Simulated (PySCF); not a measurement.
What different calculations give for C2H7ClSi3 (SMILES Cl[Si@@H]1C=C[SiH2][SiH2]1)

**Molecular properties.** Dipole moment: 1.78 D (CAM-B3LYP/def2-TZVP, PySCF) [1]. Dipole moment: 1.67 D (PBE/def2-TZVP, PySCF) [1]. Highest occupied level: -8.77 eV (CAM-B3LYP/def2-TZVP, PySCF) [1]. Highest occupied level: -6.48 eV (PBE/def2-TZVP, PySCF) [1]. Mean static polarisability: 115 bohr³ (CAM-B3LYP/def2-TZVP, PySCF) [1]. Mean static polarisability: 120 bohr³ (PBE/def2-TZVP, PySCF) [1]. Orbital gap: 8.59 eV (CAM-B3LYP/def2-TZVP, PySCF) [1]. Orbital gap: 4.17 eV (PBE/def2-TZVP, PySCF) [1].

[1] gas phase, geometry B3LYP-D3(BJ)/def2-SVP.

Read each number with its level of theory.
